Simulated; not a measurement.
**BaPtSb-type ThPdSi**

Level of theory: DFT, LDA, scalar-relativistic, no spin polarisation; plane waves to 420 eV with PAW datasets, 8×8×8 k-mesh, Gaussian smearing of 0.05 eV; PAW files: the program's generated set soft_2.

```
Th Pd Si
1.0
     4.30396    0.00000    0.00000
    -2.15198    3.72734    0.00000
     0.00000    0.00000    3.72949
Th Pd Si
1 1 1
Direct
  0.00000 0.00000 0.00000
  0.66667 0.33333 0.50000
  0.33333 0.66667 0.50000
```

This is a trial structure made by placing the elements on a prototype's sites, so it needn't be the stable form.

The cell above was scaled in volume, and shape and atoms were relaxed at each volume within its symmetry. Energies are counted from the cell above.

The cell is relaxed to zero pressure at this level.

| V (Å³/atom) | ΔE (meV/atom) | P (GPa) |
| --- | --- | --- |
| 19.15 | 13.9 | 5.7 |
| 19.54 | ? | ? |
| 19.94 | 0.0 | 0.1 |
| 20.34 | 2.8 | -2.3 |
| 20.74 | 10.0 | -3.2 |

Task: Fill in the withheld row.

Result: ΔE (meV/atom): 3.4, P (GPa): 2.8.

Task: Can a bulk modulus be trusted from these points?

Result: No. The energies are smooth (scatter 0.08 meV/atom), but the fit's B0′ of 10.5 is out of the usual range: the curve is too flat or too lopsided over this range, or mesh noise enters, and a third-order form can't fix it.

Scalar-relativistic only: spin–orbit splittings of the heavy atoms' levels are missing. The run is a metal.

Wall-clock times with 3 atoms in the input, where recorded: LDA fixed-volume relaxation (4 runs), 14 to 57 s each; LDA single point, 20 s. They ran on 4 threads of Arm Neoverse N1. Launch command: `dft run input.yaml --threads 4 --pin off --max-ram 4096MiB --backend cpu --events-out ev --progress --plain --runs-dir out`. Each time covers all that its run computed. The hosts were shared with other jobs. The program was a development build.
